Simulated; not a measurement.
BPO₄, first-principles data

BPO$_{4}$:
```cif
data_B2O8P2
_chemical_formula_sum 'P2 B2 O8'
_space_group_name_H-M_alt 'I-4'
_space_group_IT_number 82
_space_group_name_Hall 'I -4'
_cell_length_a 4.35248
_cell_length_b 4.35248
_cell_length_c 6.65985
_cell_angle_alpha 90.000
_cell_angle_beta 90.000
_cell_angle_gamma 90.000
loop_
_atom_site_label
_atom_site_type_symbol
_atom_site_symmetry_multiplicity
_atom_site_Wyckoff_symbol
_atom_site_fract_x
_atom_site_fract_y
_atom_site_fract_z
_atom_site_occupancy
P1 P 2 a 0.00000 0.00000 0.00000 1
B1 B 2 c 0.00000 0.50000 0.25000 1
O1 O 8 g 0.13856 0.25859 0.12689 1
```
(The calculation used a cell of 6 atoms; values per cell refer to that cell.)

Space group I-4 (No. 82); conventional cell a = b = 4.3525 Å, c = 6.6599 Å, α = β = γ = 90.00°.

Method: DFT-r²SCAN with PAW potentials. Geometry: relaxed at this level of theory. Other levels are named where they apply.

### Cell and energy

| Property | Value |
|---|---|
| Volume per atom | 10.51 Å³ |
| Density | 2.78 g/cm³ |
| Formation energy from the elements (no fitted shifts) | -2.45 eV/atom |

### Electronic structure

| Property | Value |
|---|---|
| Band gap | 8.26 eV (indirect) |
| Valence-band maximum | at M |
| Conduction-band minimum | at Γ |
| Smallest direct gap on the standard path | 8.47 eV |
| Electron effective mass | 0.56 mₑ (isotropic) |

### Mechanics

| Quantity | Result |
|---|---|
| Bulk modulus (Birch–Murnaghan fit) | 598 kbar |
| Pressure derivative B′ | 2.9 |

The workflow started from an entry of the Crystallography Open Database (COD), which files this formula under 2 space groups. Its standing as an ambient phase is unchecked. Symmetry was held in the r²SCAN relaxation; its stability against distortions is not shown here. The references are the lowest solids computed at this level, not always the standard phases (solids in place of the gases).

Potentials: the later of the program's two PAW sets.
